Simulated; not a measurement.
# What a change of settings does to a run on SrRe

The structure comes from a relaxation in the same program, started in the L11 type, and has space group R-3m. Whether it is a known phase or the ground state wasn't checked.

First run: DFT, r2SCAN, all-electron LAPW, scalar-relativistic.

Command: `dft run input.yaml --threads 1 --pin off --max-ram 2048MiB --backend cpu --events-out ev --progress --plain --runs-dir out` The run took 2.8 min on 1 thread of Arm Neoverse V1, with other jobs on the host, peak memory 1.2 GiB.

```yaml
crystal:
  lattice:
    - [1.4716558829, -0.8496609202, 5.5182657945]
    - [0.0, 1.6993218403, 5.5182657945]
    - [-1.4716558829, -0.8496609202, 5.5182657945]
  atoms:
    - { symbol: Re, position: [0.0, 0.0, 0.0] }
    - { symbol: Sr, position: [0.5, 0.5, 0.5] }
kpoints:
  mp_grid: { grid: [12, 12, 12] }
scf:
  occupations: { method: fermi_dirac, width: 0.05 }
hamiltonian:
  xc: r2scan
  pseudopotentials:
    kind: all_electron
    lapw: { basis_error: 0.00025, muffin_tin_radii: { Sr: 1.301, Re: 1.301 } }
output:
  forces: true
  stress: true
  eigenvalues: true
```

Result: converged; pressure -0.04 GPa; 12 SCF iterations.

Spin polarisation is left out, and whether a magnetic state lies lower isn't shown here.

No spin–orbit coupling, which matters for the heavy atoms here.

A second input differs as follows:

```diff
@@ -11,4 +11,5 @@
 scf:
   occupations: { method: fermi_dirac, width: 0.05 }
+  max_iter: 2
 hamiltonian:
   xc: r2scan
```

Task: What is wrong with it, and what does the program do?

Result: The fault is too few SCF iterations. The run did not converge (2 SCF iterations). The log ends:
```
Space group: R-3m (ITA 166), of the structure as read, at distance tolerance 3.5e-5 Å
k-points: 189 of 1728
Non-local potential: Re, projectors of the file, none
Non-local potential: Sr, projectors of the file, none
Initial density: superposition of atomic densities (chi_scale 0.1, normalization cell, long waves kept (reshape's long-wave potential 0.02 eV rms))
Initial wavefunctions: plane waves of lowest kinetic energy (no species holds an atomic orbital)
Functional: x = r2scan, c = r2scan; τ floored in thin density (d = 2e-4 eV/Å³)
iter 1 solved again at ethr=5.80e-4 eV; its pass at ethr=1.00e-1 eV (dr2=4.23e-1 eV) is discarded
SCF iter   1: F=—  HF=-540734.157904 eV  |F-HF|=—  |Δ(HF+E_count)|=         —  Δρ=2.99e-2  dr2=4.25e-1  dr2_τ=2.39e0  ethr=5.80e-4  ⟨swp⟩=2.5  Hψ=49650  notcnv=0
preconditioner: auto → Kerker (q_TF=auto, 2.999 Å⁻¹)  [metal: Δε(μ)=0.003 eV  Ē_g=13.244 eV  σ=0.050 eV  W_gap=0.02  n_scr=22 (ndim 8)  ℏωp=22.4 eV  f_vac=0.000  D(μ)=1.96/eV (n_scr^D=22)]
SCF iter   2: F=—  HF=-540734.204407 eV  |F-HF|=—  |Δ(HF+E_count)|=   4.65e-2  Δρ=1.69e-2  dr2=5.18e-1  dr2_τ=9.27e-1  ethr=5.80e-4  ⟨swp⟩=2.0  Hψ=25336  notcnv=0
Error: did not converge after 2 iterations: tau_residual = 9.27e-1 (threshold 1.00e-7), under the density mixer `msr1`, which `scf.mixing.algorithm: auto` chose by the deck's other keys (type `scf.mixing.algorithm: msr1` to keep it); raise `scf.max_iter`, which need not help a stalled SCF, or adjust the mixing (`scf.mixing`) or, under a smearing, its width (`scf.occupations.width`, in either direction: another width is another result); this SCF holds its density and magnetisation to the symmetry operations that it keeps, and cannot end on a state that breaks one of them: if the state sought breaks one, re-run with `crystal.symmetry.detect: false`, without `crystal.symmetry.time_reversal: true`, on a non-collinear deck whose state breaks time reversal, with `crystal.symmetry.time_reversal: false` beside it (there exact exchange or a DFT+U term alone can polarise the run; a magnetic state wants starting moments), where the deck allows it (that run may end on another state, and need not converge either) — the other mixer that `auto` picks from is left to try (`scf.mixing.algorithm: broyden`); it can need more iterations, either can converge an SCF that the other leaves open, and the two can end on different states; the input reference at `scf.mixing.algorithm` says more, and from which start to try it
```
